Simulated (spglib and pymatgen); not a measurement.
Space group P6₃mc (No. 186); a = 3.7811 Å, b = 3.7811 Å, c = 6.2172 Å, α = 90.00°, β = 90.00°, γ = 120.00°

```tsv
atom	site	symmetry	x	y	z
Cu	2b	3m.	0.3333	0.6667	0.3741
Cl	2b	3m.	0.3333	0.6667	0.0009
```

Problem. List all atoms of the conventional cell.

Solution. 4 atoms, in fractional coordinates:

```tsv
atom	x	y	z
Cu	0.3333	0.6667	0.3741
Cu	0.6667	0.3333	0.8741
Cl	0.3333	0.6667	0.0009
Cl	0.6667	0.3333	0.5009
```

Structure: Materials Project mp-1184046, relaxed with DFT. (spglib and pymatgen; tolerance 0.01 Å.)
